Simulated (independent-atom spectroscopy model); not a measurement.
# Angle-resolved photoemission from 3.6 nm BN on SiO₂

Calculated: angle-resolved photoelectron peak ratio of a uniform film on a substrate, with effective attenuation lengths from TPP-2M inelastic mean free paths (nominal band gaps) corrected for elastic scattering by the single-scattering albedo, Dirac-Hartree-Slater cross sections, magic-angle geometry in the dipole approximation. Angles are from the surface normal. Film BN (1.94 g/cm³) on SiO₂ (2.2 g/cm³), photon energy 1253.6 eV, peaks N 1s (film) and O 1s (substrate).

Attenuation lengths: 2.35 nm for the film peak in the film, 2.05 nm for the substrate peak in the film and 2.05 nm in the substrate.

The ratio is R = R∞·[1 − exp(−d/(L_f cos θ))]/exp(−d/(L_s cos θ)), with L_f and L_s the first two lengths and R∞ = 0.7678 the ratio of the bulk signals, which holds the third.

| emission angle (°) | film/substrate ratio |
| --- | --- |
| 0 | 3.48 |
| 10 | 3.60 |
| 20 | 4.00 |
| 30 | 4.84 |
| 40 | 6.57 |
| 45 | 8.15 |
| 50 | 10.7 |
| 55 | 15.3 |
